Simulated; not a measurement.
Question: Ge (β-Sn type, I4_1/amd) is relaxed with r²SCAN in a plane-wave PAW code. What lattice parameters of the conventional cell result?

Answer: a = 5.145 Å, c = 2.820 Å.

Question: Is it a metal or does it have a gap at this level?

Answer: No gap at this level.

This is a known high-pressure phase of the composition, computed here at zero pressure and temperature. The r²SCAN relaxation kept the symmetry of its start; of distortions, only those at the zone centre were tested. Spin–orbit coupling is left out wherever it is not named.

Potentials: the earlier of the program's two PAW sets.
